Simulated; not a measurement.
Relaxed CoPdO2 (delafossite type, space group R-3m):

```
CELL_PARAMETERS angstrom
      1.43097     0.82617     5.94471
     -1.43097     0.82617     5.94471
      0.00000    -1.65234     5.94471
ATOMIC_POSITIONS crystal
  Pd 0.00000 0.00000 0.00000
  Co 0.50000 0.50000 0.50000
  O  0.11283 0.11283 0.11283
  O  0.88717 0.88717 0.88717
```

In each cell atom 4 (O, nearest neighbour Co at 1.911 Å; its periodic images, the nearest 2.86 Å away, move with it) moves by s·(0.000, -0.865, -0.502) (towards the nearest neighbour), the rest being held.

These are PBE (plane waves to 420 eV, PAW, scalar-relativistic) values and carry that method's errors. k mesh 13×13×13 (Γ-centred), Fermi-Dirac smearing 0.05 eV. The energy includes the smearing's −TS. Left out: 1 of 11 points, with atoms too close for the PAW data. With partly filled bands, energies and forces of such displacements shift with the k mesh and the smearing. On this mesh the relaxed cell isn't quite at rest: it carries a pressure of 0.1 GPa (compression positive) at the zero of the scan. CoPdO2 is run without spin polarisation and with no Hubbard U. CoPdO2 was placed on the delafossite prototype, which is the structure of the known compound, usually written PdCoO2. CoPdO2 was relaxed with its symmetry unable to fall. ΔE is measured from the undisplaced structure. The last digit holds for this mesh only.

```csv
s (Å),ΔE (meV/cell)
-0.570,1332.8
-0.456,withheld
-0.342,670.6
-0.228,343.6
-0.114,97.6
0.000,0.0
0.114,122.8
0.228,561.1
0.342,1464.1
0.456,3073.9
```

Problem. Fit a polynomial form (powers 2, 3, 4) to the given rows and predict ΔE at s = -0.456.

Solution. Least squares on the 9 given rows: ΔE = (8545)·s² + (10910)·s³ + (5530)·s⁴, in meV/cell with s in Å; root-mean-square residual 23.18 meV/cell. At -0.456 the fit gives 981.4 meV/cell; the calculation gives 1014.5 meV/cell, so the interpolation is off by -33.1 (-3.3 %). The quadratic term alone would give 1776.8 meV/cell.

(For displaced atoms, the force is minus the slope of the energy, and its curvature is a force constant, which sets phonon frequencies.)
